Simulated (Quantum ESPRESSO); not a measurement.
```yaml
crystal:
  lattice:
    - [5.71487, 0.00000, 0.00000]
    - [0.00000, 5.71487, 0.00000]
    - [0.00000, 0.00000, 4.10673]
  atoms:
    - { symbol: H, position: [0.00000, 0.85220, 0.85475] }
    - { symbol: H, position: [0.64780, 0.50000, 0.85475] }
    - { symbol: H, position: [0.00000, 0.14780, 0.85475] }
    - { symbol: H, position: [0.35220, 0.50000, 0.85475] }
    - { symbol: H, position: [0.50000, 0.64780, 0.14525] }
    - { symbol: H, position: [0.14780, 0.00000, 0.14525] }
    - { symbol: H, position: [0.50000, 0.35220, 0.14525] }
    - { symbol: H, position: [0.85220, 0.00000, 0.14525] }
    - { symbol: Br, position: [0.00000, 0.50000, 0.55141] }
    - { symbol: Br, position: [0.50000, 0.00000, 0.44859] }
    - { symbol: N, position: [0.00000, 0.00000, 0.00000] }
    - { symbol: N, position: [0.50000, 0.50000, 0.00000] }
```
The cell was made here from a computed Materials Project entry: Br9 and its equivalents moved by 0.04 Å along (0.00, 0.00, 1.00), space group kept. The parent is H4BrN in P4/nmm; whether this form has been observed was not checked. Stability against distortions was not tested.

A lattice sum over point charges, one formal value an element (H +1, Br -1, N -3), with no Sternheimer factor, costs far less than a self-consistent run. Taken along the main axis of each site's self-consistent tensor, it gives:

```json
[
 {"site": "H (atoms 1, 2, 3, 4, 5, 6, …)", "V along that axis, point charges (a.u.)": "-0.727"},
 {"site": "Br (atoms 9, 10)", "V along that axis, point charges (a.u.)": "-0.004"}
]
```

How do the values of the PAW reconstruction of the field gradient on a scalar-relativistic PBE ground state (a modified build of Quantum ESPRESSO, JTH datasets) compare?


```json
[
 {"site": "H", "Vzz, PAW (a.u.)": "0.289", "PAW over point charges": "-0.4"},
 {"site": "Br", "Vzz, PAW (a.u.)": "-0.204", "PAW over point charges": "47"}
]
```
Along that axis the sign differs on H.  Cores are frozen. Against all-electron runs on small test molecules, this scheme's |Vzz| missed by −3 to +1 % on H, −5 % on Br.
